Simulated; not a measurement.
A distorted cell of YN (rock salt):

```
CELL_PARAMETERS angstrom
      0.00000     4.89567     4.89567
      2.44784     2.44784     4.89567
      2.44784     2.44784     0.00000
ATOMIC_POSITIONS crystal
  N  0.00000 0.97140 0.02860
  N  0.50000 0.02860 0.97140
  Y  0.00000 0.49730 0.50270
  Y  0.50000 0.50270 0.49730
```

Method: r2SCAN (plane waves to 500 eV, PAW, scalar-relativistic). k mesh 12×12×12 (Γ-centred), Fermi-Dirac smearing 0.05 eV. Compression counts positive. YN is run without spin polarisation. YN was relaxed with its symmetry unable to fall.

Predict the force on every atom, in eV/Å.


```
atom     Fx     Fy      Fz
----  -----  -----  ------
N1    0.000  0.000   1.527
N2    0.000  0.000  -1.527
Y3    0.000  0.000   0.864
Y4    0.000  0.000  -0.864
```

What is the stress tensor (GPa)?


```
   0.25     0.00     0.00
   0.00     0.25     0.00
   0.00     0.00     1.29
```
The pressure, a third of the trace, is 0.60 GPa.

(For displaced atoms, the force is minus the slope of the energy, and its curvature is a force constant, which sets phonon frequencies.)
